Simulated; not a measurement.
Q: Each is relaxed and computed with DFT-r²SCAN with PAW potentials. Which is the only metal?
A. ZrGe, P-6m2 (Zr on 1a, Ge on 1f)
B. ZrTiO4, Pbcn (Zr on 4c, Ti on 4c, O on 8d, O on 8d)
C. SiGe, Pmma (Si on 2e, Ge on 2f)
D. AlCuGeSe4, I-4 (Al on 2c, Cu on 2a, Ge on 2b, Se on 8g)

A: A, ZrGe, P-6m2 (Zr on 1a, Ge on 1f). ZrGe: metal; SiGe: gap 0.58 eV (indirect); AlCuGeSe4: gap 1.34 eV (indirect); ZrTiO4: gap 3.59 eV (indirect). Constructed cells (a structure type filled with these elements, in neither database checked): ZrGe, P-6m2 (Zr on 1a, Ge on 1f). Typed or built starts, not in the databases checked: SiGe, Pmma (Si on 2e, Ge on 2f); ZrTiO4, Pbcn (Zr on 4c, Ti on 4c, O on 8d, O on 8d). Standing as an ambient phase not checked: AlCuGeSe4, I-4 (Al on 2c, Cu on 2a, Ge on 2b, Se on 8g). Began spin-polarised and lost the moments: ZrTiO4, Pbcn (Zr on 4c, Ti on 4c, O on 8d, O on 8d). All cells were relaxed under the symmetry of their starts (and spin orders); stability against distortions was not tested throughout. Rows with no word on spin ran without spin polarisation. Spin–orbit coupling is left out wherever it is not named.

Potentials: the later of the program's two PAW sets.
